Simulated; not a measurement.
Input:

Cs$_{2}$Pt$_{3}$Se$_{4}$:
```
Cs2Pt3Se4
1.0
    0.00000     5.71259     7.05806
    3.33933     0.00000     7.05806
    3.33933     5.71259     0.00000
Cs Pt Se
2 3 4
Direct
  0.64716   0.64716   0.35284
  0.35284   0.35284   0.64716
  0.50000   0.50000   0.00000
  0.00000   0.00000   0.50000
  0.00000   0.00000   0.00000
  0.05645   0.72136   0.27864
  0.94355   0.27864   0.72136
  0.72136   0.05645   0.94355
  0.27864   0.94355   0.05645
```

This is the r²SCAN-relaxed structure.

Question: All from DFT-r²SCAN with PAW potentials, unless another level is named. Estimate the Bader charges.

Answer: Cs +0.82, Pt -0.08 to -0.07, Se -0.35 e.

Space group Fmmm. The first step of the workflow began from a Materials Project structure, measured or hypothetical; the Crystallography Open Database copy checked does not list it. Its standing as an ambient phase is unchecked. Symmetry was held in the r²SCAN relaxation; its stability against distortions is not shown here. No spin polarisation was allowed. Spin–orbit coupling is left out wherever it is not named.

Potentials: the later of the program's two PAW sets.
